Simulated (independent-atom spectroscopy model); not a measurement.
Photoelectron survey of SrLiAlF₆

Material: SrLiAlF₆, density 3.47 g/cm³ (from a DFT-relaxed cell). Peak areas are calculated for a homogeneous solid (computed cross sections, dipole angular factors, TPP-2M paths, tabulated binding energies of the elements, no chemical shifts). The TPP-2M gap parameter is set to 0, which shortens the paths if the solid is an insulator. At this photon energy non-dipole terms are ignored and TPP-2M is extrapolated. Listed are full shells bound by more than 14 eV, with kinetic energy above 150 eV and area above 1 % of the strongest (a doublet is listed only if both partners pass the cuts on binding and kinetic energy, and then whole if its stronger partner passes 1 %); Auger lines and the 2s levels of N, O and F are left out, and shallow levels are bands in real solids.

Conditions: photon energy 5414.7 eV, 54.7° between source and analyser.

| binding energy (eV) | assignment | relative intensity |
| --- | --- | --- |
| 20.1 | Sr 4p3/2 | 2.3 |
| 21.6 | Sr 4p1/2 | 1.2 |
| 38.9 | Sr 4s | 2.5 |
| 117.8 | Al 2s | 3.0 |
| 134.2 | Sr 3d5/2 | 3.3 |
| 136.0 | Sr 3d3/2 | 2.3 |
| 270.0 | Sr 3p3/2 | 18.8 |
| 280.3 | Sr 3p1/2 | 10.3 |
| 358.7 | Sr 3s | 16.3 |
| 685.4 | F 1s | 65.5 |
| 1559.0 | Al 1s | 39.1 |
| 1940.0 | Sr 2p3/2 | 100.0 |
| 2007.0 | Sr 2p1/2 | 54.0 |
| 2216.0 | Sr 2s | 64.0 |

Question: How do the shares of the listed intensity compare with the atomic fractions?

Answer: Sr: 71.9 % of the intensity, 11.1 % of the atoms; F: 17.1 % of the intensity, 66.7 % of the atoms; Al: 11.0 % of the intensity, 11.1 % of the atoms. Subshell cross sections and mean free paths differ from peak to peak. No peak is listed for Li (not excited, outside the range or under the cut).
